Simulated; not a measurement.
NaH₄IO₂:
```cif
data_H8I2Na2O4
_chemical_formula_sum 'Na2 H8 I2 O4'
_space_group_name_H-M_alt 'P-1'
_space_group_IT_number 2
_space_group_name_Hall '-P 1'
_cell_length_a 5.71676
_cell_length_b 6.84033
_cell_length_c 6.97743
_cell_angle_alpha 109.330
_cell_angle_beta 114.011
_cell_angle_gamma 99.840
loop_
_atom_site_label
_atom_site_type_symbol
_atom_site_symmetry_multiplicity
_atom_site_Wyckoff_symbol
_atom_site_fract_x
_atom_site_fract_y
_atom_site_fract_z
_atom_site_occupancy
Na1 Na 2 i 0.81125 0.47632 0.12898 1
H1 H 2 i 0.26457 0.13414 0.88946 1
H2 H 2 i 0.33167 0.28354 0.14161 1
H3 H 2 i 0.20930 0.86810 0.27244 1
H4 H 2 i 0.39891 0.73553 0.35299 1
I1 I 2 i 0.13613 0.22494 0.38240 1
O1 O 2 i 0.37266 0.28666 0.01708 1
O2 O 2 i 0.22190 0.71840 0.22606 1
```

Relaxed at zero pressure with LDA in a plane-wave PAW code.

The volume is lowered by 9 % and shape and atoms relax at that volume. What pressure results, and how do the axes share the change?

2.3 GPa; a -2.5 %, b -4.1 %, c -3.4 %; the energy rises by 8 meV/atom.

The gap sampled on the k-mesh is 3.79 eV before. And after?

3.97 eV.

Give the new structure.


Space group P-1 (No. 2); a = 5.5743 Å, b = 6.5630 Å, c = 6.7379 Å, α = 108.29°, β = 114.15°, γ = 100.03°

```
atom  site  symmetry       x       y       z
----  ----  --------  ------  ------  ------
Na      2i         1  0.8117  0.4807  0.1270
H       2i         1  0.2718  0.1197  0.8901
H       2i         1  0.3350  0.2726  0.1477
H       2i         1  0.2129  0.8809  0.2772
H       2i         1  0.5920  0.2588  0.6405
I       2i         1  0.1296  0.2327  0.3884
O       2i         1  0.3809  0.2766  0.0209
O       2i         1  0.2273  0.7263  0.2292
```

The phase is kept; no other phase was compared at this pressure.

The first step of the workflow began from a Materials Project structure, measured or hypothetical; the Crystallography Open Database files this formula in space group No. 2, but the cells were not matched. Its standing as an ambient phase is unchecked. Symmetry was held in the LDA relaxation; of distortions, only those at the zone centre were tested. A crystal of weakly bound layers computed without a dispersion correction: the cell and the soft elastic constants depend strongly on that. Spin–orbit coupling is left out wherever it is not named.

Potentials: the later of the program's two PAW sets.
